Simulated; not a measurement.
**Two states of CoCl2**

```xyz
6
Lattice="5.7455 0.0000 0.0000 0.0000 5.7455 0.0000 0.0000 0.0000 3.7768" Properties=species:S:1:pos:R:3 pbc="T T T"
Co    0.0000    0.0000    0.0000
Co    2.8728    2.8728    1.8884
Cl    1.7466    1.7466    0.0000
Cl    3.9989    3.9989    0.0000
Cl    4.6194    1.1261    1.8884
Cl    1.1261    4.6194    1.8884
```

Method: r2SCAN; PAW, plane waves to 500 eV, 4×4×6 Γ-centred mesh, fermi-dirac occupations (width 0.1 eV), atoms fixed.

State A: Co1 up, Co2 up (collinear spin). State B: Co1 up, Co2 down (collinear spin).

Task: Compare the two self-consistent states.

Result: State B is lower by 11.7 meV an atom at zero smearing.

| state | free energy (meV/atom) | largest moment in a small sphere (μB) | net moment (μB/cell) | gap on mesh (eV) | pressure (GPa) | largest force (eV/Å) |
| --- | --- | --- | --- | --- | --- | --- |
| A | 11.7 | 2.64 | 6.00 | 1.33 | -2.4 | 0.05 |
| B | 0.0 | 2.60 | 0.00 | 1.51 | -2.7 | 0.05 |

Origin: a known structure type with other elements, at an estimated volume, so it need not be a known compound. Caveats: gaps of Fe, Co and Ni magnets come out low on these datasets.

Of two timed runs behind this (inputs of 6 atoms), the shorter took 74 s of wall time and the longer 1.7 min, on one thread (processor not recorded). The program was a development build.
